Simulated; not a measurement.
KCr3O8 in space group C2/m (No. 12; Pearson symbol mS24), PBEsol in a plane-wave PAW code, all energies at zero smearing, with the estimated change up to a 700 eV cutoff added, with one set of potentials and settings (totals compare only within such a set). Cell of 12 atoms (1 K, 3 Cr, 8 O): -16053.311 eV.

| element | reference phase | E (eV/atom) |
|---|---|---|
| K | Im-3m, 1 atoms in the cell | -1516.0309 |
| Cr | Im-3m, 1 atoms in the cell | -3349.2032 |
| O | C2/m, 4 atoms in the cell, spin-polarised | -558.3609 |

Formation energy per atom, worked out: (-16053.311 − 1×(-1516.0309) − 3×(-3349.2032) − 8×(-558.3609))/12 = -1.899 eV/atom (-183 kJ per mol of atoms), at 0 K, without zero-point energy or fitted corrections.

The first step of the workflow began from a Materials Project structure, measured or hypothetical; the Crystallography Open Database files this formula in space group No. 12, but the cells were not matched. Whether it is the stable phase at ambient conditions was not checked. The PBEsol relaxation kept the symmetry of its start; of distortions, only those at the zone centre were tested. Spin order of the final state: ferromagnetic, chosen from 2 collinear starts compared on coarse meshes (ties went to the first, and starts can fall back to one state), not a proven ground state. No Hubbard U is applied. The references are the lowest solids computed at this level, not always the standard phases (solids in place of the gases).

Potentials: the earlier of the program's two PAW sets. The files were generated under PBE; for other functionals the program regenerates the frozen cores, and for LDA and PBEsol the local potential too.
